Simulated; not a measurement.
Input file for the program:

Input:
```yaml
crystal:
  lattice:
    - [2.0865820331, 0.0, 0.0]
    - [-1.0432910166, 1.8070330478, 0.0]
    - [0.0, 0.0, 26.0]
  periodic: [true, true, false]
  atoms:
    - { symbol: Be, position: [0.0, 0.0, 0.5] }
kpoints:
  mp_grid: { grid: [36, 36, 1] }
basis: { xc_grid: 2 }
hamiltonian:
  xc: pbe
  pseudopotentials: { kind: paw }
scf:
  occupations: { method: gaussian, width: 0.1 }
relax:
  f_tol: 0.005
  max_steps: 150
output:
  eigenvalues: true
  stress: true
  write_potential: true
  volumetric_format: []
```

Output (shortened):

```
WARN output.stress: scf.convergence.dr2_threshold = 1e-7 eV (the SCF's general default) is looser than the 1e-10 eV advised for a printed stress (1e-10 eV for …
Pseudopotential: Be, paw, valence charge 2
Functional definition: PBE
Crystal: 1 atoms, lattice volume = 98.034 Å³
Basis set: ecut = 420 eV, 1935 PW (Γ), exchange–correlation on 30×30×360 points (8 copies of the dense FFT grid, shifted against one another)
Bands: 5, of which v1, the nominal top of the filled ones, is band 1 counted from 1 (0 counted from 0)
Symmetry: 24 space group operations
Space group: P6/mmm (ITA 191), of the structure as read, at distance tolerance 4.6e-5 Å
k-points: 127 of 1296
SCF iter   1: F=—  HF=-91.962284 eV  |F-HF|=—  |Δ(HF+E_count)|=         —  Δρ=8.23e-4  dr2=2.75e-3  ethr=1.77e-3  ⟨swp⟩=7.9  Hψ=9324  notcnv=0
preconditioner: auto → LDOS
SCF iter   2: F=—  HF=-91.962826 eV  |F-HF|=—  |Δ(HF+E_count)|=   5.42e-4  Δρ=2.99e-4  dr2=8.72e-5  ethr=1.38e-4  ⟨swp⟩=2.7  Hψ=2253  notcnv=0
SCF iter   3: F=—  HF=-91.962897 eV  |F-HF|=—  |Δ(HF+E_count)|=   7.14e-5  Δρ=2.34e-5  dr2=1.29e-6  ethr=4.36e-6  ⟨swp⟩=2.5  Hψ=1222  notcnv=0
SCF iter   4: F=—  HF=-91.962903 eV  |F-HF|=—  |Δ(HF+E_count)|=   5.98e-6  Δρ=6.38e-6  dr2=1.71e-7  ethr=6.47e-8  ⟨swp⟩=2.4  Hψ=1159  notcnv=0
iter 5 did not close the SCF: its close was put off for the readings that it lacked (scf_convergence_deferred on its scf_iter line)
SCF iter   5: F=-91.962903 eV  HF=-91.962903 eV  |F-HF|=8.31e-9  |Δ(HF+E_count)|=   1.19e-7  Δρ=1.12e-6  dr2=6.11e-9  ethr=8.53e-9  ⟨swp⟩=1.9  Hψ=885  notcnv=0
SCF iter   6: F=-91.962903 eV  HF=-91.962903 eV  |F-HF|=4.02e-10  |Δ(HF+E_count)|=   9.43e-9  Δρ=1.08e-7  dr2=6.24e-11  ethr=3.05e-10  ⟨swp⟩=9.9  Hψ=5519  notcnv=0
SCF 1 converged in 6 iterations: F = -91.962903 eV  dr2 = 6.24e-11
relax step   1: F+E_penalty+E_count = -91.96290348 eV  Δ(F+E_penalty+E_count) = +0.000e0 eV  max|allowed force component| = 0.000e0 eV/Å  Δτ_max = 0.0000 Å  (6 SCF iters, accepted)
SCF converged after 6 iterations
Free energy (F): -91.962903 eV
Harris-Foulkes:  -91.962903 eV  (|F-HF|=4.02e-10)
Internal energy: -91.961388 eV  (E = F + TS)
E sigma→0 (E₀):  -91.962146 eV
Entropy (-TS):   -0.001515 eV (-1.515 meV/atom)
Fermi energy:    -4.889892 eV
--- Per-component energies (eV) ---
  E_band       = -15.313186
  E_kinetic    = 19.173079
  E_local      = -564.781723  (includes V_loc(G=0)·N_el)
  E_nonlocal   = 5.306005
  E_hartree    = 272.905694
  E_xc         = -18.639501
  E_vxc        = -19.253511  (∫ρ·V_xc dr)
  E_paw        = -59.712426  (= ΣΔE_a)
  E_vpaw       = -1.568573  (= ΣTr[D̂ρ^β])
  E_aug_tail   = -0.000001  (compensation charges beyond the density's cutoff)
  E_ewald      = 253.787483
  E_smearing   = -0.001515  (= −TS)
  E_closure    =  0.000000  (closes the sum)
  Σ components = -91.962903   (vs F -91.962903, Δ=0.00e0)
  [band-id]    e_kinetic+e_local+e_nonlocal+2·e_hartree+e_vxc+e_vpaw+e_augmentation_tail = -15.313335   (vs E_band -15.313186, Δ=-1.49e-4)
--- Forces (eV/Å), atoms counted from 1 ---
  atom   1  Be     0.00000000     0.00000000     0.00000000
  max |Σ_I F_I| component: 0.00e0 eV/Å
--- 2D stress c σ (N/m, compression-positive) ---
        2.035773       0.000000       0.000000
        0.000000       2.035773       0.000000
        0.000000       0.000000       0.000000
  P = ½ c Tr σ = 2.0358 N/m
--- Band table (eV; the first three rows and the last of 127) ---
  k-point 0: bands = ["-11.4106", "-6.3142", "-0.8213 (-0.8217°)", "-0.1868", "0.4476"]
  k-point 1: bands = ["-11.3865", "-6.2794", "-0.7875 (-0.7879°)", "-0.1514", "0.4826"]
  k-point 2: bands = ["-11.3144", "-6.1749", "-0.6859 (-0.6863°)", "-0.0450", "0.5878"]
  k-point 126: bands = ["-2.0502", "-2.0502", "5.9726", "6.4340", "10.4107"]
  ° read free of the cell's end (the report's vacuum.weakly_bound_levels)
--- Relaxed structure (1 steps of the walk, 1 accepted, 0 SCFs on fresh bases) ---
  F+E_penalty+E_count = -91.96290348 eV   max|allowed force component| = 0.000e0 eV/Å
  cell:  # Å, volume = 98.0336 Å³
    - [2.08658203313188, 2.8867605412936636e-11, 0.0]
    - [-1.04329101659094, 1.8070330477579575, 0.0]
    - [0.0, 0.0, 26.0]
  atoms:
    - { symbol: Be, position: [0.0, 0.0, 0.49999999999999994] }
```

Cost: about 7 core-seconds (a rough figure) on shared cores.

This run is a variant of the relaxed cell: strain -2 % along x, -2 % along y, atoms relaxed.

The layer was typed in or built on a layer type; whether it exists free-standing was not checked. It is flat by the symmetry kept. The strained cell keeps its size and symmetry.

Potentials: the later of the program's two PAW sets.

The program is a plane-wave DFT code.
